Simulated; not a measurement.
A: CdSe (wurtzite), a = 4.383 Å, b = 4.383 Å, c = 7.155 Å, α = 90.00°, β = 90.00°, γ = 120.00°
B: ZrO2 (tetragonal-ZrO2 type, space group P4_2/nmc), a = 3.6208 Å, b = 3.6208 Å, c = 5.2843 Å, α = 90.00°, β = 90.00°, γ = 90.00°
C: ZrSiO$_{4}$ (zircon type, space group I4_1/amd), a = b = 6.678 Å, c = 6.024 Å, α = β = γ = 90.00°
D: ZnO (wurtzite), a = 3.2799 Å, b = 3.2799 Å, c = 5.2941 Å, α = 90.00°, β = 90.00°, γ = 120.00°
E: WC (WC type, space group P-6m2), a = b = 2.9220 Å, c = 2.8473 Å, α = β = 90.00°, γ = 120.00°

Scan: energy against volume (even scaling of the relaxed cell, symmetry kept). One method and one kind of scan serve all of them; meshes and ranges differ. All were relaxed with their symmetry unable to fall. Spin-orbit coupling is left out. The PAW data are the program's earlier set. This is a high-temperature form of ZrO2. WC is run without spin polarisation. ZrO2 is run without spin polarisation. ZrSiO4 is run without spin polarisation.

Question: Rank these by bulk modulus at fixed cell shape (fitted) (highest first), as PBE (plane waves to 420 eV, PAW, scalar-relativistic) gives it.

Answer: E (386 GPa), C (208 GPa), B (172 GPa), D (129 GPa), A (44.6 GPa)

(Under strain, the slope of the energy per volume gives the stress and its curvature an elastic modulus.)
